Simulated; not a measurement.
A slice through hypothetical CrGe (rock salt). The slice is one period of a {100} plane (indices of the conventional cell) through atoms, with edges u (3.57 Å) and v (3.57 Å, at 90° to u); positions are given as fractions (u, v).

The numbers are results of r2SCAN (plane waves to 500 eV, PAW, scalar-relativistic), not measurements. k mesh 16×16×16. These are valence fields of a PAW run, semicore shells included where kept as valence: close to a nucleus they are smooth pseudo fields. CrGe was placed on the rocksalt prototype; in this space group it isn't among the measured cells at hand, so it is a hypothetical phase, unless it forms under other conditions. CrGe was relaxed with its symmetry unable to fall. Relaxed CrGe ends ferromagnetic. Other magnetic orders were not checked, so this need not be the ground state.

```
|@@@@##**==--::....              ....::--==**##@@|
|%%##**++--::::....              ....::::--++**##|
|****++==--::......              ......::--==++**|
|====----::::......              ......::::----==|
|----::::::..............................::::::--|
|::::::................::::::................::::|
|................::::----------::::..............|
|..............::::--==++++++==--::::............|
|          ....::--++**********++--::....        |
|          ....--==****######****==--....        |
|          ..::--++**##%%%%%%##**++--::..        |
|          ..::--++**##%%%%%%##**++--::..        |
|          ..::--++**##%%%%%%##**++--::..        |
|          ....--==****######****==--....        |
|          ....::--++**********++--::....        |
|..............::::--==++++++==--::::............|
|................::::----------::::..............|
|::::::................::::::................::::|
|----::::::..............................::::::--|
|====----::::......              ......::::----==|
|****++==--::......              ......::--==++**|
|%%##**++--::::....              ....::::--++**##|
|@@@@##**==--::....              ....::--==**##@@|
|@@@@%%**==--::....              ....::--==**%%@@|
```
Scale: ten equal steps from -0.83 (start of ' ') to 1.76 (end of '@'), in the order ' .:-=+*#%@'. Values: log₁₀ of the valence density in e/Å³. The map has 24 points along u (two characters each, u = 0 at the left) and 24 along v (v = 0 in the bottom row). The scale is logarithmic, as a density can span decades between atoms and voids.

In this pseudo density, the peak at Ge is higher than that at Cr.

Question: Where are the atoms on this slice, and which are they?

Answer: Ge at (0.00, 0.00); Cr at (0.50, 0.50).
